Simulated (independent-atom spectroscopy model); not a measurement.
Model calculation of the specular X-ray reflectivity by Parratt recursion with Névot-Croce roughness and Henke factors; no beam divergence or background; θ is the grazing angle of incidence, not 2θ. Photon energy 17479.3 eV (λ = 0.7093 Å).

Problem. A film of In₂O₃ lies on SiC (density 3.21 g/cm³, roughness 0.33 nm). What thickness, density and surface roughness give this curve?

(θ (°), log₁₀ R): (0.070, -0.01), (0.090, -0.01), (0.110, -0.02), (0.130, -0.04), (0.150, -0.12), (0.170, -0.61), (0.190, -1.55), (0.210, -1.18), (0.230, -1.45), (0.250, -2.19), (0.270, -2.17), (0.290, -1.93), (0.310, -2.07), (0.330, -2.57), (0.350, -2.93), (0.370, -2.57), (0.390, -2.49), (0.410, -2.72), (0.430, -3.25), (0.450, -3.28), (0.470, -2.96), (0.490, -2.94), (0.510, -3.20), (0.530, -3.70), (0.550, -3.61), (0.570, -3.32), (0.590, -3.31), (0.610, -3.57), (0.630, -4.03), (0.650, -3.91), (0.670, -3.63), (0.690, -3.62), (0.710, -3.88), (0.730, -4.30), (0.750, -4.18), (0.770, -3.92), (0.790, -3.90), (0.810, -4.13), (0.830, -4.53), (0.850, -4.44), (0.870, -4.18), (0.890, -4.15), (0.910, -4.36), (0.930, -4.74), (0.950, -4.68), (0.970, -4.42), (0.990, -4.38), (1.010, -4.57), (1.030, -4.92), (1.050, -4.91)

Solution. The curve was made with thickness 19.8 nm, density 6.13 g/cm³ and roughness 0.21 nm. In a fit the fringe spacing fixes the thickness, the fringe contrast, and the critical angle where the film's is the higher one, the density, and the decay at high angle the roughness. Three successive clear minima on this grid, from 0.73° to 0.93°, give λ/(2Δsin θ) ≈ 20 nm without a refraction correction.
